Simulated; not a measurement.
### Question
ZrCl$_{4}$ in space group P2/c (No. 13; Zr on 2e, Cl on 4g, Cl on 4g) is relaxed with r²SCAN+D4 (plane waves, PAW). What lattice parameters of the conventional cell result?

### Answer
a = 6.365 Å, b = 7.478 Å, c = 6.278 Å, β = 108.9°.

### Question
Give the free coordinates with the occupied sites.

### Answer
In one choice of origin and axes:

```csv
atom,site,symmetry,x,y,z
Zr,2e,2,0.0000,0.1696,0.2500
Cl,4g,1,0.2557,0.3664,0.4809
Cl,4g,1,0.2269,0.1062,0.9993
```

### Question
Is it a metal or does it have a gap at this level?

### Answer
A gap of 4.05 eV.

The first step of the workflow began from a Materials Project structure, measured or hypothetical; the Crystallography Open Database files this formula in space group No. 13, but the cells were not matched. Its standing as an ambient phase is unchecked. The cell was relaxed with r²SCAN+D4 under the symmetry of its start; whether a distortion lowers the energy is not shown. The run is not spin-polarised. Spin–orbit coupling is left out wherever it is not named.

Potentials: the later of the program's two PAW sets.
